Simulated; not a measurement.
An input:

Input:
```yaml
crystal:
  lattice:
    - [5.1695680616, 0.0, 0.0]
    - [0.0, 9.2590071084, 0.0]
    - [0.0, 0.0, 5.504826201]
  atoms:
    - { symbol: Ti, position: [0.1377465404, 0.3709995945, 0.4084650157] }
    - { symbol: Ti, position: [0.8622534596, 0.6290004055, 0.5915349843] }
    - { symbol: Ti, position: [0.3622534596, 0.6290004055, 0.9084650157] }
    - { symbol: Ti, position: [0.6377465404, 0.3709995945, 0.0915349843] }
    - { symbol: Ti, position: [0.6377465404, 0.1290004055, 0.5915349843] }
    - { symbol: Ti, position: [0.3622534596, 0.8709995945, 0.4084650157] }
    - { symbol: Ti, position: [0.8622534596, 0.8709995945, 0.0915349843] }
    - { symbol: Ti, position: [0.1377465404, 0.1290004055, 0.9084650157] }
    - { symbol: O, position: [0.464028823, 0.270224864, 0.3917325809] }
    - { symbol: O, position: [0.535971177, 0.729775136, 0.6082674191] }
    - { symbol: O, position: [0.035971177, 0.729775136, 0.8917325809] }
    - { symbol: O, position: [0.964028823, 0.270224864, 0.1082674191] }
    - { symbol: O, position: [0.964028823, 0.229775136, 0.6082674191] }
    - { symbol: O, position: [0.035971177, 0.770224864, 0.3917325809] }
    - { symbol: O, position: [0.535971177, 0.770224864, 0.1082674191] }
    - { symbol: O, position: [0.464028823, 0.229775136, 0.8917325809] }
    - { symbol: O, position: [0.8170446774, 0.0102048571, 0.8516933417] }
    - { symbol: O, position: [0.1829553226, 0.9897951429, 0.1483066583] }
    - { symbol: O, position: [0.6829553226, 0.9897951429, 0.3516933417] }
    - { symbol: O, position: [0.3170446774, 0.0102048571, 0.6483066583] }
    - { symbol: O, position: [0.3170446774, 0.4897951429, 0.1483066583] }
    - { symbol: O, position: [0.6829553226, 0.5102048571, 0.8516933417] }
    - { symbol: O, position: [0.1829553226, 0.5102048571, 0.6483066583] }
    - { symbol: O, position: [0.8170446774, 0.4897951429, 0.3516933417] }
kpoints:
  mp_grid: { grid: [6, 3, 5] }
basis: { xc_grid: 2 }
hamiltonian:
  xc: pbe
  pseudopotentials: { paw: { folder: ./paw }, kind: paw }
scf:
  occupations: { method: gaussian, width: 0.01 }
relax:
  f_tol: 0.01
  max_steps: 60
  cell: { stress_tol: 0.03 }
output: { eigenvalues: true }
```

Question: How many symmetry operations and irreducible k-points will the run report?

Answer: 8 operations, 24 of 90 k-points.

Question: With a cutoff of 420 eV, how many plane waves at Γ?

Answer: 5145.

It took about 110 core-seconds (a rough figure) on shared server cores.

Space group Pbca. The PBE relaxation kept the symmetry of its start. The run is not spin-polarised.

Potentials: the earlier of the program's two PAW sets.

The program is a plane-wave DFT code.
